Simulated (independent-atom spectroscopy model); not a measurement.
**YbInPd: ion backscattering**

Material: YbInPd, density 9.708 g/cm³ (from a DFT-relaxed cell). Calculated for a thin film: kinematic factor at the mean atomic weight, Rutherford cross section in the laboratory frame with L'Ecuyer screening, area = atoms × cross section. Energy loss, isotope splitting and nuclear resonances are left out, resolution is ideal, and atoms about as light as the ion give no peak.

Input settings:

```yaml
task: "rbs"
elements: ["Yb", "In", "Pd"]
counts: [1, 1, 1]
density: 9.708   # g/cm^3
ion: "He"
ion_energy: 2.0   # MeV
scattering_angle: 120   # deg
```

Conditions: 2 MeV ⁴He ions, scattering angle 120°.

| energy (keV) | assignment | relative intensity | kinematic factor | cross section (b/sr) |
| --- | --- | --- | --- | --- |
| 1786 | Pd | 43.4 | 0.8932 | 4.83 |
| 1801 | In | 49.2 | 0.9007 | 5.47 |
| 1866 | Yb | 100.0 | 0.9329 | 11.1 |

Question: How do the shares of the listed intensity compare with the atomic fractions?

Answer: Yb: 51.9 % of the intensity, 33.3 % of the atoms; In: 25.6 % of the intensity, 33.3 % of the atoms; Pd: 22.5 % of the intensity, 33.3 % of the atoms. The Rutherford cross section grows roughly as Z².
